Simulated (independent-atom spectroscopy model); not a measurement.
X-ray reflectivity of InSb / GaAs

Model calculation of the specular X-ray reflectivity by Parratt recursion with Névot-Croce roughness and Henke factors; no beam divergence or background; θ is the grazing angle of incidence, not 2θ. Photon energy 8047.8 eV; layers from the top.

| layer | density (g/cm³) | thickness (nm) | roughness of its top (nm) |
| --- | --- | --- | --- |
| InSb | 4.96 | 10.1 | 0.21 |
| GaAs | 5.32 | substrate | 0.89 |

(θ (°), log₁₀ R): (0.100, -0.03), (0.150, -0.05), (0.200, -0.08), (0.250, -0.13), (0.300, -0.31), (0.350, -1.17), (0.400, -1.40), (0.450, -1.62), (0.500, -1.85), (0.550, -2.10), (0.600, -2.35), (0.650, -2.55), (0.700, -2.68), (0.750, -2.77), (0.800, -2.85), (0.850, -2.94), (0.900, -3.06), (0.950, -3.19), (1.000, -3.32), (1.050, -3.44), (1.100, -3.52), (1.150, -3.59), (1.200, -3.64), (1.250, -3.70), (1.300, -3.78), (1.350, -3.86), (1.400, -3.95), (1.450, -4.03), (1.500, -4.10), (1.550, -4.16), (1.600, -4.21), (1.650, -4.26), (1.700, -4.31), (1.750, -4.37), (1.800, -4.44), (1.850, -4.50), (1.900, -4.56), (1.950, -4.61), (2.000, -4.66), (2.050, -4.71), (2.100, -4.75), (2.150, -4.80), (2.200, -4.85), (2.250, -4.90), (2.300, -4.95), (2.350, -5.00), (2.400, -5.04), (2.450, -5.09), (2.500, -5.13), (2.550, -5.18), (2.600, -5.22), (2.650, -5.26), (2.700, -5.31), (2.750, -5.35), (2.800, -5.39), (2.850, -5.43), (2.900, -5.48), (2.950, -5.52), (3.000, -5.56), (3.050, -5.60)

The reflectivity stays below one half from 0.3° on. Away from its ends the grid shows no minima deeper than 0.02 in log₁₀ R, and log₁₀ R is -5.6 at 3.05°.
